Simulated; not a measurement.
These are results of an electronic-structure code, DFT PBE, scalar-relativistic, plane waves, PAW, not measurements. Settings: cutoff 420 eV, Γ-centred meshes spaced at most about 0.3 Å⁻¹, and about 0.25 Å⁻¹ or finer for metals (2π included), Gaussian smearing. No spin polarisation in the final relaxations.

Temperature and zero-point effects are left out. All come from trial cells, and lower structures may exist.

Question: Order these relaxed structures of HfO₃F by energy, lowest first, with the energy over the lowest of them.
1.

```cif
data_structure
_symmetry_space_group_name_H-M 'P4/mmm'
_symmetry_Int_Tables_number 123
_cell_length_a 4.2214
_cell_length_b 4.2214
_cell_length_c 4.0891
_cell_angle_alpha 90.000
_cell_angle_beta 90.000
_cell_angle_gamma 90.000
_cell_volume 72.87
loop_
_atom_site_label
_atom_site_type_symbol
_atom_site_symmetry_multiplicity
_atom_site_Wyckoff_symbol
_atom_site_fract_x
_atom_site_fract_y
_atom_site_fract_z
_atom_site_occupancy
Hf1 Hf 1 d 0.50000 0.50000 0.50000 1
O1 O 2 e 0.00000 0.50000 0.50000 1
O2 O 1 c 0.50000 0.50000 0.00000 1
F1 F 1 b 0.00000 0.00000 0.50000 1
```

2.

```cif
data_structure
_symmetry_space_group_name_H-M 'R-3m:H'
_symmetry_Int_Tables_number 166
_cell_length_a 5.1668
_cell_length_b 5.1668
_cell_length_c 8.6394
_cell_angle_alpha 90.000
_cell_angle_beta 90.000
_cell_angle_gamma 120.000
_cell_volume 199.73
loop_
_atom_site_label
_atom_site_type_symbol
_atom_site_symmetry_multiplicity
_atom_site_Wyckoff_symbol
_atom_site_fract_x
_atom_site_fract_y
_atom_site_fract_z
_atom_site_occupancy
Hf1 Hf 3 b 0.33333 0.66667 0.16667 1
O1 O 9 e 0.00000 0.50000 0.00000 1
F1 F 3 a 0.00000 0.00000 0.00000 1
```

3.

```cif
data_structure
_symmetry_space_group_name_H-M 'P4mm'
_symmetry_Int_Tables_number 99
_cell_length_a 3.4699
_cell_length_b 3.4699
_cell_length_c 6.5670
_cell_angle_alpha 90.000
_cell_angle_beta 90.000
_cell_angle_gamma 90.000
_cell_volume 79.07
loop_
_atom_site_label
_atom_site_type_symbol
_atom_site_symmetry_multiplicity
_atom_site_Wyckoff_symbol
_atom_site_fract_x
_atom_site_fract_y
_atom_site_fract_z
_atom_site_occupancy
Hf1 Hf 1 a 0.00000 0.00000 0.13989 1
O1 O 1 b 0.50000 0.50000 0.96496 1
O2 O 2 c 0.50000 0.00000 0.28915 1
F1 F 1 b 0.50000 0.50000 0.74125 1
```

4.

```cif
data_structure
_symmetry_space_group_name_H-M 'I4mm'
_symmetry_Int_Tables_number 107
_cell_length_a 3.8740
_cell_length_b 3.8740
_cell_length_c 13.5933
_cell_angle_alpha 90.000
_cell_angle_beta 90.000
_cell_angle_gamma 90.000
_cell_volume 204.01
loop_
_atom_site_label
_atom_site_type_symbol
_atom_site_symmetry_multiplicity
_atom_site_Wyckoff_symbol
_atom_site_fract_x
_atom_site_fract_y
_atom_site_fract_z
_atom_site_occupancy
Hf1 Hf 2 a 0.50000 0.50000 0.26015 1
O1 O 4 b 0.00000 0.50000 0.30370 1
O2 O 2 a 0.50000 0.50000 0.11719 1
F1 F 2 a 0.50000 0.50000 0.01526 1
```

Answer: 4 (0 meV/atom), 1 (31 meV/atom), 3 (78 meV/atom), 2 (174 meV/atom). Forms: 4 I4mm; 1 P4/mmm; 3 P4mm; 2 R-3m. Counting F or O atoms around Hf (for each partner element, those within 1.25 times its shortest distance or 1.15 times the sum of covalent radii, where it is the nearest in units of that sum or under 1.3; a plus sign parts groups by distance over the sum of covalent radii): cell 4 has Hf 5; cell 1 has Hf 6+4; cell 3 has Hf 4+4; cell 2 has Hf 6.

Weakly bound directions are ill-defined at this level, which has no dispersion term (I4mm, P4mm), and this can change margins and order among such cells. These runs have no spin–orbit coupling, which can matter for Hf. In I4mm, P4/mmm, P4mm, R-3m an odd number of electrons in the primitive cell allows no gap without spin; a larger cell or a magnetic state could open one. A magnetic state wasn't ruled out in cells without spin, among them I4mm, P4/mmm, R-3m. Cells relaxed within their symmetry can be saddle points. Some structure types and database cells were kept out of the candidates from the start, so a known form may be missing.

Cost: 4 of the runs behind this (PBE cell relaxation; inputs of 5 atoms) took 65 s to 13 min of wall time each, on one thread of Intel Xeon Platinum 8259CL (Skylake/Cascade Lake). Launch command: `dft run input.yaml --threads 1 --pin off --max-ram 2560MiB --backend cpu --events-out ev --progress --plain --runs-dir out`. The hosts were shared with other jobs. The program was a development build.
